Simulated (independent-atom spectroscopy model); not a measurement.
**Data sheet for CsAuCl₄ from an independent-atom model**

Density 4.015 g/cm³ (from a DFT-relaxed cell); formula mass 472 g/mol; mass fractions Cs 28.2 %, Au 41.8 %, Cl 30.1 %.

**Electron-excited X-ray lines.** Calculated thin-foil intensities (RBEB ionisation, xraylib yields and rates) for an ideal detector. Only a fixed set of main lines is modelled (Kα, Kβ; from Sc Lℓ, Lη, Lα, Lβ1-4,6,15, Lγ1-3; from Gd Mα and Mβ, which are rough), and Siegbahn partners within 80 eV are merged at their weighted mean. Lines under 0.5 % are left out.

Conditions: 100 keV beam, spectrum up to 20 keV.

Peaks as energy (keV) (assignment, relative intensity): 2.121 (Au Mα1,2, 40.5), 2.203 (Au Mβ, 21.7), 2.622 (Cl Kα1,2, 100.0), 2.816 (Cl Kβ1,3, 8.1), 3.795 (Cs Lℓ, 0.88), 4.285 (Cs Lα1,2, 23.1), 4.620 (Cs Lβ1, 10.2), 4.690 (Cs Lβ3,4, 4.0), 4.935 (Cs Lβ2,15, 3.5), 5.281 (Cs Lγ1, 1.6), 5.549 (Cs Lγ2,3, 0.91), 8.494 (Au Lℓ, 1.2), 9.628 (Au Lα2, 2.3), 9.713 (Au Lα1, 20.6), 11.205 (Au Lβ4, 1.0), 11.443 (Au Lβ1, 8.0), 11.583 (Au Lβ2,15, 4.3), 11.610 (Au Lβ3, 1.2), 13.382 (Au Lγ1, 1.6).

**X-ray optical constants.** Calculated from Henke scattering factors for independent atoms, n = 1 − δ + iβ; rough below about 100 eV and near edges. The attenuation length counts photoabsorption alone, and no critical angle is given where β exceeds 0.3 δ.

```
hν (eV)          δ          β  attenuation length (μm)  critical angle (°)
  91.84  1.429e-02  1.882e-02                   0.0571                   –
   96.7  1.508e-02  1.902e-02                   0.0537                   –
  183.3  4.696e-03  1.457e-03                    0.369                   –
    788  7.453e-04  4.282e-04                    0.292                   –
    950  5.713e-04  2.473e-04                    0.420                   –
 1253.6  3.647e-04  1.119e-04                    0.703                   –
 4510.8  3.284e-05  5.344e-06                     4.09               0.464
   7570  1.224e-05  1.278e-06                     10.2               0.284
22162.9  1.447e-06  5.654e-08                     78.7              0.0975
```

The total electron density is 1.03 per Å³.

**X-ray fluorescence.** Calculated with the Sherman equation for a thick sample under monochromatic light: primary fluorescence only, ideal detector. Only a fixed set of main lines is modelled (Kα, Kβ; from Sc Lℓ, Lη, Lα, Lβ1-4,6,15, Lγ1-3; from Gd Mα and Mβ, which are rough), and Siegbahn partners within 80 eV are merged at their weighted mean. Lines under 1 keV or 0.3 % are left out.

Conditions: 59.54 keV photons, incidence 60°, take-off 40° from the surface.

```
energy (keV)  assignment  relative intensity  depth (μm)
       9.713      Au Lα1                 2.6          12
      11.205      Au Lβ4                0.46          18
      11.443      Au Lβ1                 2.3          19
      11.583   Au Lβ2,15                0.84          19
      11.610      Au Lβ3                0.59          19
      13.382      Au Lγ1                0.42          18
      30.625      Cs Kα2                52.8          92
      30.973      Cs Kα1               100.0          94
      34.964    Cs Kβ1,3                37.5         120
      35.819      Cs Kβ2                 8.2         130
```

The depth is the 1/e sampling depth of each line in this geometry.
